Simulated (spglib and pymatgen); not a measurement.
# Cs2SnI6 in Fm-3m

```cif
data_Cs8I24Sn4
_chemical_formula_sum 'Cs8 Sn4 I24'
_space_group_name_H-M_alt 'Fm-3m'
_space_group_IT_number 225
_space_group_name_Hall '-F 4 2 3'
_cell_length_a 11.77950
_cell_length_b 11.77950
_cell_length_c 11.77950
_cell_angle_alpha 90.000
_cell_angle_beta 90.000
_cell_angle_gamma 90.000
loop_
_atom_site_label
_atom_site_type_symbol
_atom_site_symmetry_multiplicity
_atom_site_Wyckoff_symbol
_atom_site_fract_x
_atom_site_fract_y
_atom_site_fract_z
_atom_site_occupancy
Cs1 Cs 8 c 0.25000 0.25000 0.25000 1
Sn1 Sn 4 a 0.00000 0.00000 0.00000 1
I1 I 24 e 0.00000 0.00000 0.24495 1
```

Problem. Describe the stacking of atomic layers parallel to (111) and the surface mesh of an ideal cut.

Solution. Surface mesh 8.329 Å × 8.329 Å, angle 120.0°, area 60.08 Å². The stacking repeats (up to a lateral shift) every 6.801 Å. Layers (atoms within 0.1 Å grouped), per mesh:

```csv
layer,height (Å),atoms,formal charge,gap to next (Å)
1,0.03,Cs I3,-2,1.67
2,1.70,Sn,+4,1.67
3,3.37,I3 Cs,-2,3.45
```

With formal charges Cs +1, Sn +4, I -1: the layers are charged, but a repeat unit that starts at layer 1 has no dipole, Tasker type II (non-polar for that cut).

Coordinates from mp-27636 of the Materials Project (computed, not measured). (spglib and pymatgen; tolerance 0.01 Å.)
